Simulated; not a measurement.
LiAgF4 in space group C2/c (No. 15; Li on 4e, Ag on 4d, F on 8f, F on 8f) under volume change, the unnamed program at the r²SCAN level (PAW), shape and atoms relaxed at each volume.

```json
[
 {"V (Å³/atom)": "10.884", "E − E(relaxed) (meV/atom)": "15.1", "P (GPa)": "5.06", "gap on the k-mesh (eV)": "1.62"},
 {"V (Å³/atom)": "11.243", "E − E(relaxed) (meV/atom)": "6.2", "P (GPa)": "2.96", "gap on the k-mesh (eV)": "1.67"},
 {"V (Å³/atom)": "11.602", "E − E(relaxed) (meV/atom)": "1.4", "P (GPa)": "1.32", "gap on the k-mesh (eV)": "1.73"},
 {"V (Å³/atom)": "11.960", "E − E(relaxed) (meV/atom)": "0.0", "P (GPa)": "0.00", "gap on the k-mesh (eV)": "1.79"},
 {"V (Å³/atom)": "12.319", "E − E(relaxed) (meV/atom)": "1.2", "P (GPa)": "-1.00", "gap on the k-mesh (eV)": "1.84"},
 {"V (Å³/atom)": "12.678", "E − E(relaxed) (meV/atom)": "4.3", "P (GPa)": "-1.74", "gap on the k-mesh (eV)": "1.90"},
 {"V (Å³/atom)": "13.037", "E − E(relaxed) (meV/atom)": "8.8", "P (GPa)": "-2.18", "gap on the k-mesh (eV)": "1.95"}
]
```

**Question.** What does a third-order Birch–Murnaghan fit give for V₀, B₀ and B′?

**Answer.** V₀ = 11.96 Å³/atom, B₀ = 37.1 GPa, B′ = 8.1.

**Question.** How does the gap respond to pressure near equilibrium?

**Answer.** dE_g/d ln V ≈ 1.8 eV, so dE_g/dP = −(dE_g/d ln V)/B₀ ≈ -50 meV/GPa (for the gap sampled on this mesh).

The workflow started from a Materials Project entry (that database holds measured and hypothetical structures alike); the Crystallography Open Database copy checked does not list it. Its standing as an ambient phase is unchecked. The cell was relaxed with r²SCAN under the symmetry of its start; whether a distortion lowers the energy is not shown. No spin polarisation was allowed. Scalar-relativistic: spin–orbit coupling is off unless named, which matters more the heavier the elements.

Potentials: the later of the program's two PAW sets.
